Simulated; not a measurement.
# GeN, settings compared

Launch command:

```bash
dft run input.yaml --threads 1 --pin off --max-ram 2560MiB --backend cpu --events-out ev --progress --plain --runs-dir out
```

The input file (plane waves):

```yaml
crystal:
  lattice:
    - [1.604028, 2.778257, 0.0]
    - [-1.604028, 2.778257, 0.0]
    - [0.0, 0.0, 5.211576]
  atoms:
    - { symbol: Ge, position: [0.3333, 0.3334, 0.0] }
    - { symbol: Ge, position: [0.6666, 0.6667, 0.5] }
    - { symbol: "N", position: [0.3333, 0.3334, 0.375] }
    - { symbol: "N", position: [0.6666, 0.6667, 0.875] }
  symmetry: { tolerance: 0.0003 }
kpoints:
  mp_grid: { grid: [6, 6, 4], shift: [0, 0, 0] }
magnetization:
  spin_polarized: false
scf:
  occupations: { method: methfessel_paxton, width: 0.037 }
hamiltonian:
  pseudopotentials: { kind: paw }
  xc: r2scan
basis:
  ecutwfc: 500
output:
  forces: true
  stress: true
  eigenvalues: true
  write_density: true
  write_potential: true
  elf: true
  volumetric_format: npy
```

Origin of the cell: a known structure type with other elements, at an estimated volume, so it need not be a known compound.

Output of this run (shortened):

```
Warning: the atoms were moved onto the symmetric positions of the space group found under crystal.symmetry.tolerance 3.0e-4 (fractional; no operation is sought that the atoms, as they stand i […]
Pseudopotentials: kind: paw
Pseudopotential: Ge, paw, valence charge 14, recommended cutoff 500 eV (meta_gga), Ge.paw
Pseudopotential: N, paw, valence charge 5, recommended cutoff 500 eV (meta_gga), N.paw
Functional definition: r2SCAN
  exchange = r2scan_x(k0 = k0, k1 = k1, a1 = a1)
  correlation = r2scan_c
Crystal: 4 atoms, lattice volume = 46.450 Å³
Basis set: ecut = 500 eV, 1165 PW (Γ), exchange–correlation on 96×96×160 points (64 copies of the dense FFT grid, shifted against one another)
Bands: 23, of which v1, the nominal top of the filled ones, is band 19 counted from 1 (18 counted from 0)
Symmetry: 12 space group operations
[… 8 lines left out …]
Initial density: superposition of atomic densities (neutral atoms: chi_scale 0, normalization atom), corrected by the library's trained network
Functional: x = r2scan, c = r2scan; τ floored in thin density (d = 2e-4 eV/Å³)
SCF iter   1: F=—  HF=-9372.246244 eV  Δρ=1.36e-2  dr2=7.28e-2  dr2_τ=1.05e-1
SCF iter   2: F=—  HF=-9372.284219 eV  S|Δr|=    0.00e0  Δρ=4.54e-3  dr2=6.79e-3  dr2_τ=3.70e-3  defer=4
SCF iter   3: F=—  HF=-9372.283956 eV  S|Δr|=    0.00e0  Δρ=2.27e-3  dr2=9.84e-4  dr2_τ=5.36e-5  defer=4
SCF iter   4: F=—  HF=-9372.284365 eV  S|Δr|=    0.00e0  Δρ=4.69e-4  dr2=6.42e-5  dr2_τ=3.10e-6  defer=4
SCF iter   5: F=—  HF=-9372.284383 eV  S|Δr|=    0.00e0  Δρ=1.40e-4  dr2=8.86e-6  dr2_τ=7.58e-7  defer=4
SCF iter   6: F=—  HF=-9372.284384 eV  S|Δr|=    0.00e0  Δρ=6.64e-5  dr2=1.40e-6  dr2_τ=3.19e-8  defer=4
SCF iter   7: F=—  HF=-9372.284384 eV  S|Δr|=    0.00e0  Δρ=1.69e-5  dr2=1.18e-7  dr2_τ=1.64e-9  defer=4
SCF iter   8: F=-9372.284384 eV  HF=-9372.284384 eV  S|Δr|=    0.00e0  Δρ=3.80e-6  dr2=6.45e-9  dr2_τ=1.21e-10
SCF 1 converged in 8 iterations: F = -9372.284384 eV  dr2 = 6.45e-9
SCF converged after 8 iterations
Stability not checked: this state was not tested for a lower state beside it, because cold or Methfessel-Paxton smearing, or corrected tetrahedra, fill the levels in a way that the test cannot read (fill_not_monotonic; […]
Free energy (F): -9372.284384 eV
Harris-Foulkes:  -9372.284384 eV  (|F-HF|=1.15e-9)
Internal energy: -9372.282648 eV  (E = F + TS)
E sigma→0 (E₀):  -9372.283950 eV
Entropy (-TS):   -0.001737 eV (-0.434 meV/atom)
Fermi energy:    14.063714 eV
--- Per-component energies (eV) ---
  E_band       = -196.291144
  E_kinetic    = 489.037333
  E_local      = -4628.749514  (includes V_loc(G=0)·N_el)
  E_nonlocal   = 935.730165
  E_hartree    = 1994.511635
  E_xc         = -259.417869
  E_vxc        = -308.537777  (∫ρ·V_xc dr)
  E_paw        = -4326.373043  (= ΣΔE_a)
  E_vpaw       = -690.655022  (= ΣTr[D̂ρ^β])
  E_aug_tail   = 0.000069  (compensation charges beyond the density's cutoff)
  E_vtau       = 17.862939  (kinetic-family band-sum trace: ∫τ·v_τ [+ j·A + Jᵃ·Aᵃ] dr)
  E_ewald      = -3574.790762
  E_core_change = -2.230661  (= ΣΔE_core)
  E_smearing   = -0.001737  (= −TS)
  Σ components = -9372.284384   (vs F -9372.284384, Δ=0.00e0)
--- Forces (eV/Å), atoms counted from 1 ---
  atom   1  Ge     0.000000    -0.000000    -0.047486
  atom   2  Ge     0.000000     0.000000    -0.047486
  atom   3  N      0.000000    -0.000000     0.047487
  atom   4  N      0.000000     0.000000     0.047487
  max |Σ_I F_I| component: 2.99e-6 eV/Å
--- Stress (GPa, compression-positive) ---
       24.743093       0.000000       0.000000
        0.000000      24.743093      -0.000000
        0.000000       0.000000      22.506518
  P = ⅓ Tr σ = 23.9976 GPa (239.976 kbar)
```

The same input was run again with these changes:

1. `kpoints.mp_grid.grid` [6, 6, 4] → [2, 2, 1]; `hamiltonian.dispersion` default → d4
2. `hamiltonian.xc` r2scan → pbesol; `accuracy` default → high
3. `hamiltonian.xc` r2scan → pbesol
4. `crystal.lattice` scaled; `scf.max_iter` default → 60

```tsv
run	end	SCF iterations	P (GPa)	max force component (eV/Å)	moment (μB)	ΔE(σ→0) (meV/atom)
base	converged	8	24.00	0.047	–	0
1	converged	8	16.83	1.548	–	–
2	converged	9	21.74	0.039	–	–
3	converged	7	21.74	0.039	–	–
4	converged	8	-4.31	0.007	–	–
```

Energies are compared only where functional, datasets, charge and starting cell are the same.

Not properties of the system: run 1 (too coarse or loose: `kpoints.mp_grid.grid` = [2, 2, 1]), run 4 (a lattice typed in bohr).

Caveats of the base run: no spin, though holes on the anions or broken bonds may carry moments; the k mesh is coarse if the cell is a metal.

Time of the base run: 7.2 s on 1 thread of Arm Neoverse V2 (shared host), peak memory 0.41 GiB, from the program's own first density.
